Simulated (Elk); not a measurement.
Band table of FeGe (Pm-3m)

```
cell (Å)
  2.8068 0.0000 0.0000
  0.0000 2.8068 0.0000
  0.0000 0.0000 2.8068
atom  nuclear charge  fractional position
  1  26.00  0.0000 0.0000 0.0000
  2  32.00  0.5000 0.5000 0.5000
```

This is a prototype cell at a chosen volume, and whether it is the ground state is a separate question.

Level of theory: DFT with PBE, scalar-relativistic, in Elk 11.2.3 (with local patches); a Γ-centred 12×12×12 k mesh, Fermi–Dirac smearing of 0.054 eV, R·Kmax = 7.5, lmax = 8, sphere radii Fe 2.18, Ge 2.18 bohr, spin-polarised from start moments Fe1 up. all-electron APW+lo with Dirac cores.

This run: nuclear charges 26.0 and 32.0.

The start moments died away, and the runs ended non-magnetic. Elk's basis wasn't converged run by run.

Path points, in fractions of the reciprocal vectors: Γ (0.000, 0.000, 0.000), X (0.000, 0.500, 0.000), M (0.500, 0.500, 0.000), R (0.500, 0.500, 0.500). The distance column jumps between branches of the path. Levels in eV from the Fermi level; bands 8 to 21, counted from the lowest band of the run. The gap is zero.

```
# k(1/Å) point b8 b9 b10 b11 b12 b13 b14 b15 b16 b17 b18 b19 b20 b21
0.000 Γ -25.04 -25.04 -14.83 -3.21 -3.21 -0.59 -0.59 -0.59 3.21 3.21 3.21 10.12 10.12 11.49
0.224 - -25.04 -25.04 -14.63 -3.36 -3.17 -0.83 -0.83 -0.58 2.18 3.65 3.65 10.08 10.71 12.61
0.448 - -25.06 -25.04 -14.06 -4.10 -3.04 -1.32 -1.32 -0.56 0.78 4.73 4.73 9.94 11.07 15.94
0.672 - -25.07 -25.03 -13.12 -5.70 -2.88 -1.79 -1.79 -0.54 0.30 6.18 6.18 9.74 11.45 15.62
0.895 - -25.07 -25.04 -11.92 -7.57 -2.74 -2.11 -2.11 -0.54 0.36 7.78 7.78 9.55 11.94 13.22
1.119 X -25.06 -25.03 -11.05 -8.69 -2.68 -2.22 -2.22 -0.53 0.43 8.81 8.81 9.47 11.93 11.93
1.343 - -25.05 -25.04 -10.93 -8.48 -2.62 -2.39 -2.14 -0.61 0.43 6.64 8.80 9.99 10.65 12.26
1.567 - -25.05 -25.03 -10.57 -7.88 -2.92 -2.48 -1.94 -0.84 0.38 4.47 7.31 8.75 11.45 13.20
1.791 - -25.07 -24.99 -10.00 -6.94 -3.77 -2.44 -1.69 -1.10 0.30 2.94 5.12 8.69 12.46 14.63
2.015 - -25.09 -24.96 -9.37 -5.84 -4.70 -2.77 -1.47 -1.30 0.19 2.11 3.76 8.62 13.75 14.99
2.239 M -25.10 -24.95 -9.04 -5.16 -5.16 -3.18 -1.37 -1.37 0.16 1.85 3.33 8.59 14.83 14.83
2.502 - -25.09 -24.97 -9.58 -5.47 -5.02 -2.64 -1.44 -1.32 0.21 2.07 4.04 8.58 13.45 15.20
2.766 - -25.08 -25.02 -10.97 -5.21 -4.63 -2.22 -1.55 -1.18 0.42 2.19 6.49 8.11 12.06 15.84
3.030 - -25.07 -25.06 -12.51 -4.30 -4.12 -2.11 -1.53 -0.99 0.88 2.21 6.79 9.82 11.56 16.99
3.294 - -25.05 -25.05 -13.77 -3.64 -3.44 -1.76 -1.27 -0.79 1.67 2.35 5.18 10.43 13.92 14.95
3.558 - -25.04 -25.04 -14.56 -3.32 -3.22 -0.96 -0.85 -0.64 2.66 2.81 3.80 10.30 11.23 12.66
3.821 Γ -25.04 -25.04 -14.83 -3.21 -3.21 -0.59 -0.59 -0.59 3.21 3.21 3.21 10.12 10.12 11.49
4.098 - -25.04 -25.04 -14.53 -3.27 -3.27 -1.01 -0.76 -0.76 3.01 3.01 3.12 10.95 10.95 12.64
4.375 - -25.06 -25.06 -13.66 -3.44 -3.44 -1.84 -1.21 -1.21 2.67 2.67 2.94 13.11 13.11 15.15
4.652 - -25.08 -25.08 -12.30 -3.80 -3.80 -2.40 -1.58 -1.58 2.48 2.48 2.63 12.43 12.79 12.79
4.929 - -25.05 -25.05 -10.59 -4.44 -4.44 -2.27 -1.49 -1.49 1.80 2.44 2.44 9.37 9.81 9.81
5.206 - -25.00 -25.00 -8.76 -5.13 -5.13 -1.24 -0.94 -0.94 0.16 2.50 2.50 7.28 7.28 7.48
5.483 - -24.96 -24.96 -6.96 -5.63 -5.63 -2.01 -0.19 -0.19 0.84 2.65 2.65 5.30 5.30 6.03
5.760 R -24.94 -24.94 -5.81 -5.81 -5.81 -3.34 0.22 0.22 2.83 2.83 2.83 4.36 4.36 4.36
6.024 - -24.96 -24.95 -6.83 -5.76 -5.60 -2.09 -0.29 -0.08 1.45 1.58 3.56 4.41 5.62 6.10
6.288 - -25.01 -24.97 -8.28 -5.85 -5.01 -1.10 -1.08 -0.04 0.25 0.74 4.57 5.09 6.62 8.94
6.552 - -25.08 -25.00 -9.49 -6.56 -4.15 -1.80 -1.43 -0.89 0.54 2.36 4.94 6.92 7.42 12.30
6.815 - -25.06 -25.03 -10.36 -7.61 -3.21 -2.30 -1.63 -1.06 0.45 4.78 5.68 8.62 8.91 15.14
7.079 - -25.05 -25.04 -10.88 -8.40 -2.59 -2.49 -2.07 -0.66 0.43 7.01 7.22 10.42 10.85 12.06
7.343 X -25.06 -25.03 -11.05 -8.69 -2.68 -2.22 -2.22 -0.53 0.43 8.81 8.81 9.47 11.93 11.93
8.926 R -24.94 -24.94 -5.81 -5.81 -5.81 -3.34 0.22 0.22 2.83 2.83 2.83 4.36 4.36 4.36
9.206 - -24.97 -24.94 -6.80 -5.73 -5.73 -1.96 -0.56 0.21 1.46 1.46 3.05 4.55 6.16 6.16
9.486 - -25.04 -24.94 -8.01 -5.52 -5.52 -1.86 -0.02 -0.02 0.13 0.19 3.25 5.31 8.96 8.96
9.765 - -25.10 -24.95 -8.78 -5.28 -5.28 -2.83 -1.02 -1.02 0.17 1.48 3.32 7.11 12.20 12.20
10.045 M -25.10 -24.95 -9.04 -5.16 -5.16 -3.18 -1.37 -1.37 0.16 1.85 3.33 8.59 14.83 14.83
```

Cost: the Elk run behind this (2 atoms in its input) took 5.1 min on one thread of Intel Xeon 6975P-C (Granite Rapids). The command was `OMP_NUM_THREADS=1 elk`. The host was shared with other jobs.
